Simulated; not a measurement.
**ThTe (Pm-3m): lattice vibrations**

```
Th Te
1.0
     3.83800    0.00000    0.00000
     0.00000    3.83800    0.00000
     0.00000    0.00000    3.83800
Th Te
1 1
Direct
  0.50000 0.50000 0.50000
  0.00000 0.00000 0.00000
```

Unless marked otherwise, the numbers come from PBEsol, all-electron LAPW, scalar-relativistic. k mesh 10×10×10, Fermi-Dirac smearing of 0.080 eV, basis error target 1 meV/atom. The lattice is the database's; the atoms were relaxed by PAW.

Atoms are displaced by 0.01 Å in the smallest supercells that hold the wave vectors of a 2×2×2 mesh. Negative values stand for unstable modes.

(1) What are the phonon energies at the solved wave vectors, in THz?

(2) Is the structure dynamically stable at these wave vectors?

(3) How do the optical zone-centre modes decompose, and which are active?

(4) How well do frozen-core PAW files reproduce these all-electron values?

(5) The cell is scaled evenly to 55.404 and 57.665 Å³ (from 56.535), with free atoms relaxed and the shape held. What are the mode Grüneisen parameters γ = −d ln ω/d ln V?

Answers

(1) 

```json
{"q": "0.000 0.000 0.000", "point": "Gamma", "modes (THz)": "3.47 (×3)"}
{"q": "0.500 0.000 0.000", "point": "X", "modes (THz)": "2.21 (×2), 3.04 (×2), 3.36, 3.64"}
{"q": "0.500 0.500 0.000", "point": "M", "modes (THz)": "2.58 (×2), 2.58, 2.95, 3.65 (×2)"}
{"q": "0.500 0.500 0.500", "point": "R", "modes (THz)": "3.11 (×3), 3.64 (×3)"}
```

(2) Yes, no mode is unstable there; wave vectors off this mesh aren't tested.

(3) Point group m-3m: Γ_opt = T1u.

```csv
label,THz,activity,mostly
T1u,3.47,IR,Te (64 %)
```

In a metal the activity is that of symmetry alone; free carriers screen the infrared modes.

(4) With a cutoff of 420 eV and displacements of 0.0025 Å, the r.m.s. difference over the modes is 0.1 cm⁻¹; the largest difference is 115.7 (PAW) against 115.8 cm⁻¹ (LAPW).

(5) For the highest mode, 128.6 cm⁻¹ in the small cell and 115.1 in the large one give γ ≈ 2.77. From the change of the dynamical matrix on each mode:

```json
{"point": "Gamma", "cm⁻¹": "115.8", "γ": "2.59"}
{"point": "X", "cm⁻¹": "73.8", "γ": "2.06"}
{"point": "X", "cm⁻¹": "101.2", "γ": "2.40"}
{"point": "X", "cm⁻¹": "112.2", "γ": "2.03"}
{"point": "X", "cm⁻¹": "121.5", "γ": "2.03"}
{"point": "M", "cm⁻¹": "86.1", "γ": "1.16"}
{"point": "M", "cm⁻¹": "86.2", "γ": "1.88"}
{"point": "M", "cm⁻¹": "98.5", "γ": "2.49"}
{"point": "M", "cm⁻¹": "121.8", "γ": "2.78"}
{"point": "R", "cm⁻¹": "103.8", "γ": "2.25"}
{"point": "R", "cm⁻¹": "121.5", "γ": "1.95"}
```

Weighted by the modes' heat capacities at 300 K, the mean on this mesh is 2.13; it moves with the q mesh, and a coarse one overweights the zone boundary.

Limits of these numbers: responses of metals move with mesh and smearing; no spin-orbit coupling on heavy atoms; the frozen-core PAW files of the compared runs were fitted under PBE, their cores solved anew for this functional.

Cost: of two of the runs behind this (PBEsol phonon), the shorter took 5 min of wall time and the longer 25 min, on one thread of Arm Neoverse V2. Launch command: `dft run input.yaml --threads 1 --pin off --max-ram 3072MiB --backend cpu --events-out ev --progress --plain --runs-dir out`. The hosts were shared with other jobs. The program was a development build.
